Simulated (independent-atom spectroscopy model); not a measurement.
LiLa₄NiO₈: electron backscattering and penetration

Material: LiLa₄NiO₈, density 6.752 g/cm³ (from a DFT-relaxed cell). Monte Carlo simulation with 6000 electron tracks, free-atom Dirac elastic cross sections and the Joy-Luo stopping power; no straggling, secondaries or channelling.

Input settings:

```yaml
task: "sem"
elements: ["Li", "La", "Ni", "O"]
counts: [1, 4, 1, 8]
density: 6.752   # g/cm^3
beam_energy: [2, 7, 20]   # keV
tilt: 30   # deg
```

Beam tilt 30° from the normal.

```tsv
beam (keV)	backscatter coefficient	mean exit energy / beam energy	depth holding 99 % of tracks (nm)	median deposition depth (nm)	radius holding 90 % of exits (nm)
2	0.35	0.70	41	11	19
7	0.38	0.72	260	73	140
20	0.41	0.75	1400	390	740
```

Run: 0.99 s of CPU time on 1 thread of Intel(R) Xeon(R) Processor @ 2.60GHz (shared host), peak memory 0.87 GiB.
